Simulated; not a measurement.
A distorted cell of hypothetical WGe (rock salt):

```
WGe
1.0
    0.00000     2.56082     2.56082
    2.56082     0.00000     2.56082
    2.56082     2.56082     0.00000
Ge W
1 1
Direct
  0.00000   0.00000   0.00000
  0.46551   0.46551   0.46551
```

Computed with r2SCAN (plane waves to 500 eV, PAW, scalar-relativistic). k mesh 13×13×13 (Γ-centred), Fermi-Dirac smearing 0.05 eV. Energies are smeared free energies. Compression counts positive. With partly filled bands, energies and forces of such displacements shift with the k mesh and the smearing. Spin-orbit coupling is left out, though W is heavy. WGe is run without spin polarisation. WGe was placed on the rocksalt prototype; in this space group it isn't among the measured cells at hand, so it is a hypothetical phase, unless it forms under other conditions. WGe was relaxed with its symmetry unable to fall.

Q: Predict the force on every atom, in eV/Å.

A: 
| atom | Fx | Fy | Fz |
|---|---|---|---|
| Ge1 | -1.669 | -1.669 | -1.669 |
| W2 | 1.669 | 1.669 | 1.669 |

Q: Give the stress tensor in GPa and the pressure.

A: 
```
    8.1     -3.3     -3.3
   -3.3      8.1     -3.3
   -3.3     -3.3      8.1
```
The pressure, a third of the trace, is 8.1 GPa.

Q: In it atom 2 sits (-0.177, -0.177, -0.177) Å away from its relaxed site. What is its energy relative to the relaxed cell?

A: 445 meV/cell.

(A displaced cell: forces are minus the slopes of the energy, force constants its curvatures, and phonons follow from these.)
